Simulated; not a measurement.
Problem. MgH$_{2}$O$_{2}$ in space group P-3m1 (No. 164; Mg on 1a, H on 2d, O on 2d) is relaxed with r²SCAN in a plane-wave PAW code. What lattice parameters of the conventional cell result?

Solution. a = 3.145 Å, c = 4.677 Å.

Problem. Give the free coordinates with the occupied sites.

Solution. In one choice of origin and axes:

```json
[
 {"atom": "Mg", "site": "1a", "symmetry": "-3m.", "x": "0.0000", "y": "0.0000", "z": "0.0000"},
 {"atom": "H", "site": "2d", "symmetry": "3m.", "x": "0.3333", "y": "0.6667", "z": "0.4270"},
 {"atom": "O", "site": "2d", "symmetry": "3m.", "x": "0.3333", "y": "0.6667", "z": "0.2217"}
]
```

Problem. Is it a metal or does it have a gap at this level?

Solution. A gap of 5.19 eV, direct.

The first step of the workflow began from a Materials Project structure, measured or hypothetical; the Crystallography Open Database files this formula in space group No. 164, but the cells were not matched. Whether it is the stable phase at ambient conditions was not checked. The cell was relaxed with r²SCAN under the symmetry of its start; its stability against distortions is not shown here. A crystal of weakly bound layers computed without a dispersion correction: the cell and the soft elastic constants depend strongly on that.

Potentials: the later of the program's two PAW sets.
